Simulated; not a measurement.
**Question.** Each is relaxed and computed with plane-wave PAW r²SCAN. Which is the only one with a gap?
A) Nb2GaC, P6_3/mmc (Nb on 4f, Ga on 2d, C on 2a)
B) YZnGe, P6_3/mmc (Y on 2b, Y on 2a, Zn on 4f, Ge on 4f)
C) TiAs, P6_3/mmc (Ti on 4f, As on 2a, As on 2d)
D) CaO, P6_3/mmc (Ca on 2d, O on 2c)

**Answer.** D, CaO, P6_3/mmc (Ca on 2d, O on 2c). CaO: gap 3.63 eV (direct); YZnGe: metal; Nb2GaC: metal; TiAs: metal. Not the usual ambient phase: CaO, P6_3/mmc (Ca on 2d, O on 2c). Standing as an ambient phase not checked: YZnGe, P6_3/mmc (Y on 2b, Y on 2a, Zn on 4f, Ge on 4f); Nb2GaC, P6_3/mmc (Nb on 4f, Ga on 2d, C on 2a); TiAs, P6_3/mmc (Ti on 4f, As on 2a, As on 2d). All cells were relaxed under the symmetry of their starts (and spin orders); stability against distortions was not tested throughout. Rows with no word on spin ran without spin polarisation. Scalar-relativistic: spin–orbit coupling is off unless named, which matters more the heavier the elements.

Potentials: the earlier of the program's two PAW sets. The files were generated under PBE; for other functionals the program regenerates the frozen cores, and for LDA and PBEsol the local potential too.
